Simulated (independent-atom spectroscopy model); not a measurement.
**X-ray reflectivity of CoSi₂ / GaAs**

Simulated: specular X-ray reflectivity by Parratt recursion with Névot-Croce roughness and Henke factors; no beam divergence or background; θ is the grazing angle of incidence, not 2θ. Photon energy 8047.8 eV; layers from the top.

```csv
layer,density (g/cm³),thickness (nm),roughness of its top (nm)
CoSi₂,4.66,10.3,0.72
GaAs,5.32,substrate,0.67
```

(θ (°), log₁₀ R): (0.100, -0.02), (0.150, -0.04), (0.200, -0.06), (0.250, -0.10), (0.300, -0.24), (0.350, -1.12), (0.400, -1.42), (0.450, -1.67), (0.500, -1.92), (0.550, -2.19), (0.600, -2.46), (0.650, -2.68), (0.700, -2.84), (0.750, -2.96), (0.800, -3.06), (0.850, -3.19), (0.900, -3.35), (0.950, -3.53), (1.000, -3.72), (1.050, -3.89), (1.100, -4.01), (1.150, -4.10), (1.200, -4.17), (1.250, -4.27), (1.300, -4.41), (1.350, -4.57), (1.400, -4.75), (1.450, -4.92), (1.500, -5.05), (1.550, -5.14), (1.600, -5.21), (1.650, -5.30), (1.700, -5.42), (1.750, -5.57), (1.800, -5.76), (1.850, -5.95), (1.900, -6.10), (1.950, -6.21), (2.000, -6.29), (2.050, -6.37), (2.100, -6.48), (2.150, -6.62), (2.200, -6.81), (2.250, -7.02), (2.300, -7.21), (2.350, -7.35), (2.400, -7.44), (2.450, -7.52), (2.500, -7.62), (2.550, -7.76), (2.600, -7.94), (2.650, -8.16), (2.700, -8.39), (2.750, -8.58), (2.800, -8.71), (2.850, -8.79), (2.900, -8.87), (2.950, -9.00)

The reflectivity stays below one half from 0.35° on. Away from its ends the grid shows no minima deeper than 0.02 in log₁₀ R, and log₁₀ R is -9.0 at 2.95°.
